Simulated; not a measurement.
Q: InP (wurtzite, space group No. 186) is relaxed with HSE06 in a plane-wave PAW code. What lattice parameters of the conventional cell result?

A: a = 4.167 Å, c = 6.833 Å.

Q: Is it a metal or does it have a gap at this level?

A: A gap of 1.44 eV, direct.

Space group P6_3mc (wurtzite). A made-up cell: these elements were put on the sites of a structure type; the Crystallography Open Database copy checked does not list it. It is not the phase usual at ambient conditions (space group No. 216). The HSE06 relaxation kept the symmetry of its start; whether a distortion lowers the energy is not shown. The hybrid was solved on a coarse mesh, the path and, where they were found, the r²SCAN edge points; its band edges are the extreme levels among these. Spin–orbit coupling is left out wherever it is not named.

Potentials: the later of the program's two PAW sets.
